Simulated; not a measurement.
AlAs (zinc blende)

```yaml
crystal:
  lattice:
    - [0.00000, 2.83898, 2.83898]
    - [2.83898, 0.00000, 2.83898]
    - [2.83898, 2.83898, 0.00000]
  atoms:
    - { symbol: As, position: [0.75000, 0.75000, 0.75000] }
    - { symbol: Al, position: [0.00000, 0.00000, 0.00000] }
```

The slice is a {100} plane (indices of the conventional cell) through the point (0.750, 0.750, 0.750) (fractional), spanned by u = [100] and v = [0 1 -1] in vectors of this cell: u (4.01 Å) and v (4.01 Å, at 90° to u). It covers one period; positions are fractions (u, v).

These are r2SCAN (plane waves to 500 eV, PAW, scalar-relativistic) values and carry that method's errors. k mesh 10×10×10. Near the nuclei the fields are pseudised (PAW); where an atom keeps semicore shells as valence, they peak there. AlAs was relaxed with its symmetry unable to fall.

Task: Predict the map of the valence electron density on the slice.

Result: 
```
|@@%#*+=---:::::---=+*#%@|
|%%#*+==---:::::---==+*#%|
|##*++==--:::::::--==++*#|
|**++==--::::.::::--==++*|
|++===---::.....::---===+|
|====---::.......::---===|
|=-----::.........::-----|
|----:::...     ...:::---|
|---:::...       ...:::--|
|:::::...         ...::::|
|:::::...         ...::::|
|::::....         ....:::|
|:::::...         ...::::|
|:::::...         ...::::|
|---:::...       ...:::--|
|----:::...     ...:::---|
|=-----::.........::-----|
|====---::.......::---===|
|++===---::.....::---===+|
|**++==--::::.::::--==++*|
|##*++==--:::::::--==++*#|
|%%#*+==---:::::---==+*#%|
|@@%#*+=---:::::---=+*#%@|
|@@%#*+==--:::::--==+*#%@|
```
Scale: ten equal steps from -1.79 (start of ' ') to 1.53 (end of '@'), in the order ' .:-=+*#%@'. Values: log₁₀ of the valence density in e/Å³. The map has 24 points along u (one character each, u = 0 at the left) and 24 along v (v = 0 in the bottom row). The scale is logarithmic, as a density can span decades between atoms and voids.
